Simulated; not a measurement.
The relaxed structure here is a generated cell of TiSi2: the first start was made by placing the elements on the sites of a structure type, and the end was not matched to a known phase here, so it may be hypothetical. Known forms of TiSi2 include space group No. 63, 70.

A relaxed structure of TiSi₂. Level of theory: PBEsol (plane waves to 420 eV, PAW, scalar-relativistic).

```
CELL_PARAMETERS angstrom
      3.53827     0.00000     0.00000
      0.00000     5.55197     0.00000
      0.00000     0.00000     4.77673
ATOMIC_POSITIONS crystal
  Ti 0.50000 0.00000 0.36421
  Ti 0.00000 0.50000 0.63579
  Si 0.00000 0.71174 0.15730
  Si 0.50000 0.21174 0.84270
  Si 0.00000 0.28826 0.15730
  Si 0.50000 0.78826 0.84270
```

Find the space group and the Wyckoff positions (tolerance 0.01 Å).

Space group Pmmn, origin choice 1 (No. 59); a = 3.538 Å, b = 5.552 Å, c = 4.777 Å, α = β = γ = 90.00°

```json
[
 {"atom": "Ti", "site": "2b", "symmetry": "mm2", "x": "0.5000", "y": "0.0000", "z": "0.3642"},
 {"atom": "Si", "site": "4e", "symmetry": "m..", "x": "0.0000", "y": "0.2883", "z": "0.1573"}
]
```

Give the shortest distances between elements (the closest pairs, up to four, under 3.6 Å).

Si–Si 2.35 Å; Si–Ti 2.57 Å; Ti–Ti 3.54 Å.

```yaml
volume_per_atom: 15.64 Å³
band_gap: no gap (metallic)
Density of states at the Fermi level: about 0.37 states/eV/atom (0.05 eV Fermi–Dirac broadening, 13×9×10 k-mesh)
```

No spin polarisation in the result.

The run could not lose the symmetry of its start, so the end can be a saddle point.

It was reached from a disturbed copy of a hypothetical Cmcm (No. 63) cell, against which it lies -0.27 eV/atom. That cell is a distorted fluorite type (a = 6.01 Å, b = 6.57 Å, c = 5.04 Å), not the known Cmcm form of TiSi2 (C49), so the difference doesn't place this structure below a known phase.
